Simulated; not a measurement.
A run. Input:

Input:
```yaml
crystal:
  lattice:
    - [1.5199608198, 0.8775497885, 4.787989845]
    - [-1.5199608198, 0.8775497885, 4.787989845]
    - [0.0, -1.7550995769, 4.787989845]
  atoms:
    - { symbol: Be, position: [0.0, 0.0, 0.0] }
    - { symbol: Sn, position: [0.5, 0.5, 0.5] }
    - { symbol: N, position: [0.7424725842, 0.7424725842, 0.7424725842] }
    - { symbol: N, position: [0.2575274158, 0.2575274158, 0.2575274158] }
kpoints:
  mp_grid: { grid: [11, 11, 11] }
  band_path:
    path:
      - [[0.0, 0.0, 0.0], [0.5, 0.5, 0.5], [0.8109386033, 0.1890613967, 0.5]]  # Γ-T-H_2
      - [[0.5, -0.1890613967, 0.1890613967], [0.5, 0.0, 0.0], [0.0, 0.0, 0.0], [0.3445306984, -0.3445306984, 0.0]]  # H_0-L-Γ-S_0
      - [[0.6554693016, 0.0, 0.3445306984], [0.5, 0.0, 0.5], [0.0, 0.0, 0.0]]  # S_2-F-Γ
      - [VBM, CBM]
    npoints: 16
basis: { xc_grid: 2 }
hamiltonian:
  xc: pbe
  dispersion: d3bj
  pseudopotentials: { paw: { folder: ./paw }, kind: paw }
scf:
  n_extra_bands: 8
  convergence: { dr2_threshold: 0.0000000001 }
  occupations: { method: fixed }
checkpoint: { write: static.run }
output:
  forces: true
  stress: true
  eigenvalues: true
  cutoff_correction: 700 eV
  dos:
    e_range: [-15.0, 12.0]
    de: 0.05
    nscf_kmesh: { grid: [16, 16, 16] }
    projected: { site_lists: { cell: [Be, N, Sn] } }
```

Output (shortened):

```
basis.fft_grid_basis auto: the FFT boxes are laid along the combinations [[1, 0, -1], [0, 1, -1], [0, 0, 1]] of the cell's own vectors, 3.040, 3.040 and 5.100 …
Pseudopotential: Be, paw, valence charge 2
Pseudopotential: Sn, paw, valence charge 14
Pseudopotential: N, paw, valence charge 5
Functional definition: PBE
Crystal: 4 atoms, lattice volume = 38.319 Å³
Basis set: ecut = 420 eV, 731 PW (Γ), FFT grids on a1−a3, a2−a3, a3, exchange–correlation on 48×48×72 points (8 copies of the dense FFT grid, shifted against one another)
Bands: 21, of which v1, the nominal top of the filled ones, is band 13 counted from 1 (12 counted from 0)
Symmetry: 12 space group operations
Space group: R-3m (ITA 166), of the structure as read, at distance tolerance 3.4e-5 Å
k-points: 146 of 1331
SCF iter   1: F=—  HF=-6886.245984 eV  |F-HF|=—  |Δ(HF+E_count)|=         —  Δρ=9.11e-2  dr2=3.44e0  ethr=3.10e-3  ⟨swp⟩=4.9  Hψ=13212  notcnv=0  defer=859
preconditioner: auto → none
SCF iter   2: F=—  HF=-6885.507980 eV  |F-HF|=—  |Δ(HF+E_count)|=   7.38e-1  Δρ=5.31e-2  dr2=7.58e-1  ethr=3.10e-3  ⟨swp⟩=2.3  Hψ=6089  notcnv=0  defer=673
SCF iter   3: F=—  HF=-6885.328180 eV  |F-HF|=—  |Δ(HF+E_count)|=   1.80e-1  Δρ=1.73e-2  dr2=6.38e-2  ethr=2.92e-3  ⟨swp⟩=2.0  Hψ=4251  notcnv=0  defer=869
SCF iter   4: F=—  HF=-6885.331995 eV  |F-HF|=—  |Δ(HF+E_count)|=   3.81e-3  Δρ=5.49e-3  dr2=1.60e-2  ethr=2.45e-4  ⟨swp⟩=2.1  Hψ=4083  notcnv=0  defer=876
SCF iter   5: F=—  HF=-6885.329252 eV  |F-HF|=—  |Δ(HF+E_count)|=   2.74e-3  Δρ=6.16e-4  dr2=6.75e-5  ethr=6.15e-5  ⟨swp⟩=2.2  Hψ=3678  notcnv=0  defer=876
SCF iter   6: F=—  HF=-6885.329302 eV  |F-HF|=—  |Δ(HF+E_count)|=   4.98e-5  Δρ=1.93e-4  dr2=5.00e-6  ethr=2.60e-7  ⟨swp⟩=2.5  Hψ=4421  notcnv=0  defer=875
SCF iter   7: F=—  HF=-6885.329310 eV  |F-HF|=—  |Δ(HF+E_count)|=   7.74e-6  Δρ=2.19e-5  dr2=6.53e-8  ethr=1.92e-8  ⟨swp⟩=2.1  Hψ=3873  notcnv=0  defer=394
SCF iter   8: F=—  HF=-6885.329309 eV  |F-HF|=—  |Δ(HF+E_count)|=   8.28e-7  Δρ=2.54e-6  dr2=7.49e-10  ethr=2.51e-10  ⟨swp⟩=2.0  Hψ=4080  notcnv=0  defer=389
SCF iter   9: F=-6885.329309 eV  HF=-6885.329309 eV  |F-HF|=9.09e-12  |Δ(HF+E_count)|=   1.38e-9  Δρ=2.61e-7  dr2=1.53e-11  ethr=1.00e-12  ⟨swp⟩=10.5  Hψ=18865  notcnv=0
SCF 1 converged in 9 iterations: F = -6885.329309 eV  dr2 = 1.53e-11
NSCF: frozen V_eff on 32 k-points
NSCF: frozen V_eff on 32 k-points
NSCF: frozen V_eff on 32 k-points
NSCF: frozen V_eff on 32 k-points
NSCF: frozen V_eff on 32 k-points
NSCF: frozen V_eff on 9 k-points
NSCF: frozen V_eff on 22 k-points
NSCF: frozen V_eff on 31 k-points
NSCF: frozen V_eff on 20 k-points
NSCF: frozen V_eff on 15 k-points
NSCF: frozen V_eff on 32 k-points
NSCF: frozen V_eff on 1 k-points
NSCF: frozen V_eff on 15 k-points
NSCF: frozen V_eff on 16 k-points
NSCF: frozen V_eff on 12 k-points
NSCF: frozen V_eff on 1 k-points
NSCF: frozen V_eff on 4 k-points
NSCF: frozen V_eff on 132 k-points
NSCF: frozen V_eff on 417 k-points
SCF converged after 9 iterations
Free energy (F): -6885.329309 eV
Harris-Foulkes:  -6885.329309 eV  (|F-HF|=9.09e-12)
Internal energy: -6885.329309 eV  (E = F + TS)
E sigma→0 (E₀):  -6885.329309 eV
Estimated correction to a cutoff of 700 eV: -0.006358 eV
Fermi energy:    12.783682 eV
--- Per-component energies (eV) ---
  E_band       = 21.623091
  E_kinetic    = 447.322988
  E_local      = -1262.255409  (includes V_loc(G=0)·N_el)
  E_nonlocal   = 219.224098
  E_hartree    = 619.498680
  E_xc         = -265.207928
  E_vxc        = -252.249085  (∫ρ·V_xc dr)
  E_paw        = -4687.182465  (= ΣΔE_a)
  E_vpaw       = -369.418915  (= ΣTr[D̂ρ^β])
  E_aug_tail   = 0.001900  (compensation charges beyond the density's cutoff)
  E_ewald      = -1955.474007
  E_disp       = -1.257167  (pairwise vdW)
  E_smearing   =  0.000000  (= −TS)
  E_closure    =  0.000000  (closes the sum)
  Σ components = -6885.329309   (vs F -6885.329309, Δ=0.00e0)
  [band-id]    e_kinetic+e_local+e_nonlocal+2·e_hartree+e_vxc+e_vpaw+e_augmentation_tail = 21.622938   (vs E_band 21.623091, Δ=-1.53e-4)
--- Forces (eV/Å), atoms counted from 1 ---
  atom   1  Be     0.00000000     0.00000000     0.00000000
  atom   2  Sn     0.00000000     0.00000000     0.00000000
  atom   3  N      0.00000000     0.00000000    -0.00054257
  atom   4  N      0.00000000     0.00000000     0.00054257
  max |Σ_I F_I| component: 4.63e-18 eV/Å
--- Stress (GPa, compression-positive) ---
        0.010614       0.000000       0.000000
        0.000000       0.010614       0.000000
        0.000000       0.000000       0.003294
  P = ⅓ Tr σ = 0.0082 GPa (0.082 kbar)
--- Band table (eV; the first three rows and the last of 146) ---
  k-point 0: bands = ["-8.4793", "-8.4793", "-8.4467", "-8.1824", "-8.1824", "-4.4863", "-1.2852", "5.0385", "11.9973", "11.9973", "12.2352", "12.2352", "12.5066", "14.9681", "16.3866", "20.3877", "20.3877", "23.3615", "26.3336", "26.7228", "26.7228"]
  k-point 1: bands = ["-8.5003", "-8.4494", "-8.4222", "-8.2173", "-8.1879", "-4.3452", "-1.1515", "5.1661", "11.2647", "11.4136", "11.8977", "12.0567", "12.4728", "15.5750", "17.0601", "20.0869", "20.7137", "23.6054", "24.7513", "25.2446", "25.5615"]
  k-point 2: bands = ["-8.5681", "-8.3689", "-8.3583", "-8.2959", "-8.2019", "-3.9203", "-0.7979", "5.5435", "9.5904", "10.1221", "11.6084", "11.6539", "12.2948", "16.5146", "17.9573", "19.9283", "21.5273", "23.0029", "23.3856", "23.8035", "24.6069"]
  k-point 145: bands = ["-8.5006", "-8.4493", "-8.4182", "-8.2183", "-8.1872", "-3.6755", "-2.4605", "7.8487", "8.9238", "11.1494", "11.4394", "12.0417", "12.4959", "17.0273", "18.0418", "20.9433", "21.7574", "22.0371", "22.3987", "23.5023", "23.9266"]
```

Cost: very roughly 24 core-seconds on shared cores.

The start of the workflow was typed in or built on a structure type; neither database checked (COD, Materials Project) lists it. Whether it is the stable phase at ambient conditions was not checked. The cell was relaxed with PBE+D3(BJ) under the symmetry of its start; whether a distortion lowers the energy is not shown. Spin–orbit coupling is left out wherever it is not named.

Potentials: the earlier of the program's two PAW sets.

The program is a plane-wave DFT code.
